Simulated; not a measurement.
InP in space group P4_2/mnm (No. 136; In on 4g, P on 4f) at seven volumes, DFT-PBEsol with PAW potentials, shape and atoms relaxed at each. One row is withheld.

```json
[
 {"V (Å³/atom)": "24.374", "P (GPa)": "7.00", "gap on the k-mesh (eV)": "1.17"},
 {"V (Å³/atom)": "25.177", "P (GPa)": "4.29", "gap on the k-mesh (eV)": "1.02"},
 {"V (Å³/atom)": "25.981", "P (GPa)": "1.97", "gap on the k-mesh (eV)": "0.87"},
 {"V (Å³/atom)": "26.784", "P (GPa)": "0.00", "gap on the k-mesh (eV)": "0.71"},
 {"V (Å³/atom)": "27.588", "P (GPa)": "?", "gap on the k-mesh (eV)": "?"},
 {"V (Å³/atom)": "28.392", "P (GPa)": "-3.11", "gap on the k-mesh (eV)": "0.41"},
 {"V (Å³/atom)": "29.195", "P (GPa)": "-4.31", "gap on the k-mesh (eV)": "0.25"}
]
```

### Question
Fit the shown pressures and predict the withheld one.

### Answer
P = (3/2)B₀(x^(7/2) − x^(5/2))[1 + (3/4)(B′ − 4)(x − 1)] with x = (V₀/V)^(2/3). Least squares on the six rows gives V₀ = 26.785 Å³/atom, B₀ = 60.4 GPa, B′ = 4.36. At V = 27.588, x = 0.9805 and P = -1.67 GPa. The run itself gave -1.68 GPa.

### Question
Do the same for the gap.

### Answer
A parabola in y = ln(V/V₀) gives E_g = 0.71 + (-5.1)y + (-3)y² eV; at y = 0.0295 that is 0.56 eV. The run gave 0.56 eV.

The start of the workflow was typed in or built on a structure type; neither database checked (COD, Materials Project) lists it. It is not the phase usual at ambient conditions (space group No. 216). Symmetry was held in the PBEsol relaxation; of distortions, only those at the zone centre were tested. The volume moved by 20 % from the start of the relaxation. Scalar-relativistic: spin–orbit coupling is off unless named, which matters more the heavier the elements.

Potentials: the later of the program's two PAW sets.
